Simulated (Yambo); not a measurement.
Ga$_{2}$AsP (space group R3m, No. 160); a = 6.794 Å, b = 6.794 Å, c = 6.794 Å, α = 33.58°, β = 33.58°, γ = 33.58°. With the G0W0 scissor the direct gap on the mesh is 1.71 eV. Axes are Cartesian, with cell vectors (Å) (1.96, 1.13, 6.41), (-1.96, 1.13, 6.41), (0.00, -2.27, 6.41).

Task: Can the lowest exciton of this BSE run be trusted, and with what binding energy? (Yambo, PBE bands; 6×6×6 mesh, 5 valence and 7 conduction bands, static screening with 53 bands and a 4 Ry block, scissor 0.69 eV, Tamm-Dancoff.)

Result: No. The lowest state covers only about 1 of the 216 k points, so the mesh doesn't resolve it: its energy and its distance from the direct gap are mesh artefacts. An extended exciton needs a far denser mesh. The scissor comes from a G0W0 run whose convergence isn't established. Spin-orbit splittings are left out.

Bands and orbitals come from the standard potentials; the scissor and the G0W0 gaps come from a run at the same geometry on the stringent ones, which hold whole semicore shells in the valence.

Geometry relaxed with PBEsol.

The structure is a Materials Project entry; no match was found in the copy of COD used, and its stability was not checked.
